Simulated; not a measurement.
ZrGe2P4:
```xyz
7
Lattice="3.7123 0.0000 0.0000 -1.8562 3.2150 0.0000 0.0000 0.0000 46.0000" Properties=species:S:1:pos:R:3 pbc="T T F"
P      0.0000     2.1433    18.1460
Ge     1.8562     1.0717    19.1745
P      1.8562     1.0717    21.4874
Zr     0.0000     0.0000    23.0000
P      0.0000     2.1433    24.5126
Ge     0.0000     2.1433    26.8255
P      1.8562     1.0717    27.8540
```
Free-standing layer in the xy plane with vacuum along z and no interaction between images.

Relaxed with PBE.

All from PBE in a plane-wave PAW code, unless another level is named. Give the electronic character.

metallic.

And the work function?

5.01 eV.

What about the gap with spin–orbit coupling?

none.

Space group P-3m1 (MA2Z4 (octahedral core, outer Z over the far inner Z)-type). The layer was typed in or built on a layer type; whether it exists free-standing was not checked. The cell was relaxed with PBE under the symmetry of its start; its stability against distortions is not shown here. The run is not spin-polarised. Scalar-relativistic: spin–orbit coupling is off unless named, which matters more the heavier the elements.

Potentials: the later of the program's two PAW sets.
